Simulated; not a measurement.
An input:

Input:
```yaml
crystal:
  lattice:
    - [3.2534305658, 0.0, 0.0]
    - [-1.6267152829, 2.8175535195, 0.0]
    - [0.0, 0.0, 10.3691297951]
  atoms:
    - { symbol: Ga, position: [0.3333333333, 0.6666666667, 0.012705486] }
    - { symbol: N, position: [0.3333333333, 0.6666666667, 0.188745838] }
    - { symbol: Zn, position: [0.6666666667, 0.3333333333, 0.2458546679] }
    - { symbol: O, position: [0.6666666667, 0.3333333333, 0.4445206965] }
    - { symbol: Zn, position: [0.3333333333, 0.6666666667, 0.4917704161] }
    - { symbol: O, position: [0.3333333333, 0.6666666667, 0.6911446541] }
    - { symbol: Zn, position: [0.6666666667, 0.3333333333, 0.7365740162] }
    - { symbol: O, position: [0.6666666667, 0.3333333333, 0.9383882251] }
kpoints:
  mp_grid: { grid: [11, 11, 3] }
  band_path:
    path:
      - [[0.0, 0.0, 0.0], [0.5, 0.0, 0.0], [0.3333333333, 0.3333333333, 0.0], [0.0, 0.0, 0.0], [0.0, 0.0, 0.5], [0.5, 0.0, 0.5], [0.3333333333, 0.3333333333, 0.5], [0.0, 0.0, 0.5]]  # Γ-M-K-Γ-A-L-H-A
      - [[0.5, 0.0, 0.5], [0.5, 0.0, 0.0]]  # L-M
      - [[0.3333333333, 0.3333333333, 0.5], [0.3333333333, 0.3333333333, 0.0]]  # H-K
    npoints: 8
basis: { xc_grid: 2 }
hamiltonian:
  xc: pbesol
  pseudopotentials: { paw: { folder: ./paw }, kind: paw_fr }
magnetization: { noncollinear: true, spin_orbit: true }
scf:
  n_extra_bands: 16
  convergence: { dr2_threshold: 0.0000000001 }
  occupations: { method: gaussian, width: 0.05 }
output: { eigenvalues: true }
```

### Question
How many symmetry operations and irreducible k-points will the run report?

### Answer
6 operations, 42 of 363 k-points.

### Question
With a cutoff of 420 eV, how many plane waves at Γ?

### Answer
1895.

It took about 6 core-minutes (a rough figure) on shared server cores.

Space group P3m1. The start of the workflow was typed in or built on a structure type; neither database checked (COD, Materials Project) lists it. Whether it is the stable phase at ambient conditions was not checked. Symmetry was held in the PBEsol relaxation; of distortions, only those at the zone centre were tested.

Potentials: the earlier of the program's two PAW sets. The files were generated under PBE; for other functionals the program regenerates the frozen cores, and for LDA and PBEsol the local potential too.

The program is a plane-wave DFT code.
